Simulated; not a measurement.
# Computed energy against volume: hypothetical SnSe2 (2H-MoS2 type, space group P6_3/mmc)

hypothetical SnSe2 (2H-MoS2 type, space group P6_3/mmc)

```
SnSe2
1.0
    3.79559     0.00000     0.00000
   -1.89780     3.28708     0.00000
    0.00000     0.00000    12.02539
Sn Se
2 4
Direct
  0.33333   0.66667   0.25000
  0.66667   0.33333   0.75000
  0.33333   0.66667   0.60782
  0.66667   0.33333   0.10782
  0.66667   0.33333   0.39218
  0.33333   0.66667   0.89218
```

E(V) scan at fixed shape, V₀ the volume above. The atoms relax within the cell's symmetry.

All values below come from r2SCAN+rVV10 (plane waves to 500 eV, PAW, scalar-relativistic). k mesh 14×14×4 (Γ-centred), Fermi-Dirac smearing 0.05 eV. The energy includes the smearing's −TS. Stress and pressure are positive under compression. With the shape held, the modulus is that of even scaling; a crystal free to change shape is softer. SnSe2 was placed on the 2H-MoS2 prototype; in this space group it isn't among the measured cells at hand, so it is a hypothetical phase, unless it forms under other conditions; the measured ambient cells at hand have space group No. 164. SnSe2 was relaxed with its symmetry unable to fall. ΔE is measured from the relaxed starting cell.

| V (Å³/atom) | ΔE (eV/atom) | P (GPa) |
|---|---|---|
| 23.505 | 0.016 | 3.7 |
| 23.880 | 0.009 | 2.6 |
| 24.255 | 0.004 | 1.7 |
| 24.631 | 0.001 | 0.8 |
| 25.006 | 0.000 | 0.0 |
| 25.381 | 0.001 | -0.8 |
| 25.756 | 0.003 | -1.4 |
| 26.131 | 0.007 | -2.0 |
| 26.506 | 0.013 | -2.6 |

Read from the data:

```yaml
pressure_at_the_smallest_volume: 3.7 GPa
energy_cost_of_the_largest_compression: 16 meV/atom
energy_cost_of_the_largest_expansion: 13 meV/atom
Bulk modulus at fixed cell shape B₀ (third-order Birch-Murnaghan fit): 51.5 GPa
Pressure derivative B₀′ (fit): 4.6
equilibrium_volume_of_the_fit: 25.01 Å³/atom
Pressure for 5 % compression (fit): 3.0 GPa
```

(A scan under strain: stresses follow from slopes of the energy per volume, elastic moduli from its curvatures.)
